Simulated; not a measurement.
Phonons of hypothetical Zn2BiN3 (space group Cmc2_1) at Γ.

hypothetical Zn2BiN3 (space group Cmc2_1)

```
CELL_PARAMETERS angstrom
      5.15667    -2.95428     0.00000
      5.15667     2.95428     0.00000
      0.00000     0.00000     5.58775
ATOMIC_POSITIONS crystal
  Zn 0.66077 0.99161 0.70458
  Zn 0.33923 0.00839 0.20458
  Zn 0.00839 0.33923 0.70458
  Zn 0.99161 0.66077 0.20458
  Bi 0.68629 0.31371 0.19525
  Bi 0.31371 0.68629 0.69525
  N  0.66947 0.98412 0.07230
  N  0.33053 0.01588 0.57230
  N  0.01588 0.33053 0.07230
  N  0.98412 0.66947 0.57230
  N  0.67463 0.32537 0.59071
  N  0.32537 0.67463 0.09071
```

The numbers are results of PBE (plane waves to 420 eV, PAW, scalar-relativistic), not measurements. DFPT wavenumbers on a 6×6×6 k mesh, in cm⁻¹ and rounded to 5; i marks imaginary ones, q is in fractions of the reciprocal vectors of the cell shown, and the three acoustic modes at Γ are left out. At this level Zn2BiN3 has a gap of only about 0.03 eV, less than the smearing of 0.05 eV. LO–TO splitting is not included. Spin-orbit coupling is left out, though Bi is heavy. Zn2BiN3 was placed on the given prototype; in this space group it isn't among the measured cells at hand, so it is a hypothetical phase, unless it forms under other conditions. Zn2BiN3 was relaxed with its symmetry unable to fall.

| q | wavenumbers (cm⁻¹) |
|---|---|
| Γ | 80, 85, 120, 125, 135, 140, 140, 140, 155, 160, 170, 170, 200, 200, 220, 380, 385, 390, 405, 410, 445, 455, 460, 465, 465, 470, 485, 505, 505, 535, 550, 555, 560 |

The structure shows no imaginary mode at these points (lowest 80 cm⁻¹ at Γ); other wave vectors were not tested.

Highest mode: 560 cm⁻¹ at Γ.
